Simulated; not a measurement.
## PbI2 (CdI2 type), energy over volume and axial ratio

PbI₂ (CdI2 type)

```xyz
3
Lattice="4.5599 0.0000 0.0000 -2.2800 3.9490 0.0000 0.0000 0.0000 7.0539" Properties=species:S:1:pos:R:3 pbc="T T T"
Pb     0.0000     0.0000     0.0000
I      0.0000     2.6327     1.8814
I      2.2800     1.3163     5.1725
```

Two coordinates are scanned: the volume, and the ratio of the stretch along z (the conventional c axis) to the stretch across it. Atoms keep their fractional coordinates.

Level of theory: r2SCAN+rVV10 (plane waves to 500 eV, PAW, scalar-relativistic). k mesh 8×8×5 (Γ-centred), Fermi-Dirac smearing 0.05 eV. E stands for the smeared free energy. Compression counts positive. As the atoms are clamped, bonds stretch with the cell, which overstates energies and stresses. PbI2 was relaxed with its symmetry unable to fall. Spin-orbit coupling is left out, though I and Pb are heavy. The zero of ΔE is the relaxed starting cell.

ΔE (kJ/mol of atoms), with V/V₀ across and (c/a)/(c/a)₀ down:

```
(c/a)/(c/a)₀ \ V/V₀  0.960  0.980  1.000  1.020  1.040
-------------------  -----  -----  -----  -----  -----
0.920                 1.37   0.89   0.74   0.88   1.27
0.960                 0.83   0.34   0.18   0.32   0.71
1.000                 0.63   0.15   0.00   0.14   0.54
1.040                 0.78   0.32   0.19   0.34   0.76
1.080                 1.29   0.86   0.75   0.93   1.38
```

σzz − σxx (GPa), with V/V₀ across and (c/a)/(c/a)₀ down:

| (c/a)/(c/a)₀ \ V/V₀ | 0.960 | 0.980 | 1.000 | 1.020 | 1.040 |
|---|---|---|---|---|---|
| 0.920 | 1.00 | 1.00 | 1.00 | 0.99 | 0.99 |
| 0.960 | 0.55 | 0.53 | 0.52 | 0.51 | 0.50 |
| 1.000 | 0.04 | 0.02 | 0.00 | -0.02 | -0.04 |
| 1.040 | -0.52 | -0.55 | -0.57 | -0.60 | -0.62 |
| 1.080 | -1.14 | -1.17 | -1.20 | -1.22 | -1.24 |

Derived quantities:

The modulus against c/a change at fixed volume, (3/4V)·∂²E/∂(ln c/a)² (fit, atoms clamped) is 6.9 GPa, an upper bound as the atoms could relax. Lowest place on the grid: V/V₀ = 1.000, (c/a)/(c/a)₀ = 1.000 (0.0 meV/atom). Highest place on the grid: V/V₀ = 1.040, (c/a)/(c/a)₀ = 1.080 (14.3 meV/atom).

The 25 points together took very roughly 10 core-minutes.

(Under strain, the slope of the energy per volume gives the stress and its curvature an elastic modulus.)
